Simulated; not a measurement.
# Calculated ¹¹⁹Sn Mössbauer parameters for CdSe with Sn replacing Cd

Cell: a supercell of CdSe (wurtzite type, P6_3mc) built from a COD entry, with the ions relaxed around the defect (PBE).

Space group P3m1 (No. 156); a = 8.6000, c = 14.0400 Å, γ = 120.00°.

```csv
site,Wyckoff,site symmetry,x,y,z
Sn,1a,3m.,0.0000,0.0000,0.0206
Cd2,1a,3m.,0.0000,0.0000,0.4868
Cd3,3d,.m.,0.0070,0.5035,0.9985
Cd4,3d,.m.,0.9924,0.4962,0.5054
Cd9,3d,.m.,0.1730,0.8270,0.2579
Cd10,3d,.m.,0.1650,0.8350,0.7434
Cd15,1c,3m.,0.6667,0.3333,0.2466
Cd16,1c,3m.,0.6667,0.3333,0.7597
Se17,1a,3m.,0.0000,0.0000,0.2277
Se18,1a,3m.,0.0000,0.0000,0.6784
Se19,3d,.m.,0.0020,0.5010,0.1867
Se20,3d,.m.,0.9944,0.4972,0.6917
Se25,3d,.m.,0.1713,0.8287,0.4449
Se26,3d,.m.,0.1678,0.8322,0.9314
Se31,1c,3m.,0.6667,0.3333,0.4345
Se32,1c,3m.,0.6667,0.3333,0.9461
```

One atom of each set is listed.

All values are calculated (DFT, PBE, plane waves and PAW, scalar-relativistic, 420 eV cutoff, Γ-centred 3×3×2 k-points, Fermi–Dirac smearing 0.01 eV), not measured.

Isomer shifts (against SnO₂) follow from the electron density at the nucleus, δ = α(ρ − ρ₀), with α = 0.099 mm s⁻¹ a₀³ and ρ₀ = 183191.44 a₀⁻³ from a line fitted to 8 measured compounds at this level of theory (rms miss 0.12 mm/s). ΔE_Q = ½eQV_zz(1 + η²/3)^½ with Q = -0.132 b for the 23.9 keV state.

Task: What would the ¹¹⁹Sn spectrum's parameters be?

Result: 

```
site  atoms          first shell  ρ − ρ₀ (a₀⁻³)  δ (mm/s)  ΔE_Q (mm/s)     η
  Sn      1  4 Se at 2.80–2.91 Å           38.5      3.80         0.36  0.00
```

The shift of Sn is typical of Sn(II).

The defect repeats with the cell of 32 atoms, so it feels its images: sites between two images don't show the values beside a lone defect, and zeros or small values of η there can come from the images' arrangement. The relaxation keeps the site symmetry 3m of the start, so the impurity can move only along its axis; a start off the site could end lower. Without spin–orbit coupling (the program notes it for Sn) the gradients can shift by some per cent, and by up to a factor of two, as the program warns. Shifts outside the range of the fitted compounds (-0.5 to 3.2 mm/s for Sn) are extrapolations.

Timing: a run of the calculation behind this (32 atoms in its input) took 11 min of wall time on 4 threads of Arm Neoverse V2, with a peak memory of 5.6 GiB. Launch command: `dft run input.yaml --threads 4 --pin off --max-ram 8192MiB --backend cpu --events-out ev --progress --plain --runs-dir out`. The host was shared, and the program was a development build.
